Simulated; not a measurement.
Polymorphs of Ag, each relaxed with PBEsol in a plane-wave PAW code:

A: A15 (β-W type) (Pm-3n), a = 5.162 Å, b = 5.162 Å, c = 5.162 Å, α = 90.00°, β = 90.00°, γ = 90.00°

B: simple hexagonal (P6/mmm), a = b = 2.7804 Å, c = 2.7048 Å, α = β = 90.00°, γ = 120.00°

C: Frank–Kasper Z phase (Zr₄Al₃ type, Ag on all sites) (P6/mmm), a = b = 5.2637 Å, c = 5.1385 Å, α = β = 90.00°, γ = 120.00°

D: C15 Laves (MgCu₂ type, Ag on all sites) (Fd-3m), a = b = c = 7.543 Å, α = β = γ = 90.00°

E: simple cubic (Pm-3m), a = 2.6849 Å, b = 2.6849 Å, c = 2.6849 Å, α = 90.00°, β = 90.00°, γ = 90.00°

F: dhcp (α-La type) (P6_3/mmc), a = 2.870 Å, b = 2.870 Å, c = 9.356 Å, α = 90.00°, β = 90.00°, γ = 120.00°

**Question.** Order them by energy per atom at 0 K (lowest first) at the level PBEsol.

**Answer.** F (+0 meV/atom), A (+108 meV/atom), C (+153 meV/atom), D (+179 meV/atom), B (+219 meV/atom), E (+395 meV/atom)

Constructed cells (a structure type filled with these elements, in neither database checked): E. Typed or built starts, not in the databases checked: A; B; C; D. Not the usual ambient phase: A; B; C; D; E; F. Unstable at this level: A; B; C; D; E. All cells were relaxed under the symmetry of their starts (and spin orders); stability against distortions was not tested throughout. Rows with no word on spin ran without spin polarisation. Spin–orbit coupling is left out wherever it is not named.

Energies hold the estimated change up to a 700 eV cutoff; steps of a few meV lie near the error of the meshes.

Potentials: the earlier of the program's two PAW sets. The files were generated under PBE; for other functionals the program regenerates the frozen cores, and for LDA and PBEsol the local potential too.
